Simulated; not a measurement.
Consider the following.

Relaxed CsSnBr3 (cubic perovskite):

```xyz
5
Lattice="5.8288 0.0000 0.0000 0.0000 5.8288 0.0000 0.0000 0.0000 5.8288" Properties=species:S:1:pos:R:3 pbc="T T T"
Cs     0.0000     0.0000     0.0000
Sn     2.9144     2.9144     2.9144
Br     0.0000     2.9144     2.9144
Br     2.9144     2.9144     0.0000
Br     2.9144     0.0000     2.9144
```

Scan: atom 2 (Sn, nearest neighbour Br at 2.914 Å; its periodic images, 5.8 Å or more away, move with it) is displaced along Cartesian x, direction (1.000, 0.000, 0.000) in Cartesian axes, by s. The other atoms stay.

Level of theory: r2SCAN (plane waves to 500 eV, PAW, scalar-relativistic). k mesh 5×5×5 (Γ-centred), Fermi-Dirac smearing 0.05 eV. The energy includes the smearing's −TS. On this mesh the relaxed cell isn't quite at rest: it carries a pressure of -0.1 GPa (compression positive) at the zero of the scan. CsSnBr3 was placed on the cubic-perovskite prototype, the structure it takes around room temperature and above; on cooling it distorts. CsSnBr3 was relaxed with its symmetry unable to fall. ΔE is measured from the undisplaced structure.

The scan covers s from -0.580 to 0.580 Å in 11 points.

**Question.** Is this a single well or a double well?

**Answer.** A single well with its minimum at or next to zero displacement.

**Question.** Is the energy the same for equal positive and negative displacements?

**Answer.** Even: the same for both signs. With its periodic images moving along, the atom's site symmetry in this cell is m-3m.

**Question.** What force acts on the atom along the line at s = -0.580 Å?

**Answer.** 4.29 eV/Å.

**Question.** What is the energy change at s = 0.580 Å?

**Answer.** 691 meV/cell.

(For displaced atoms, the force is minus the slope of the energy, and its curvature is a force constant, which sets phonon frequencies.)
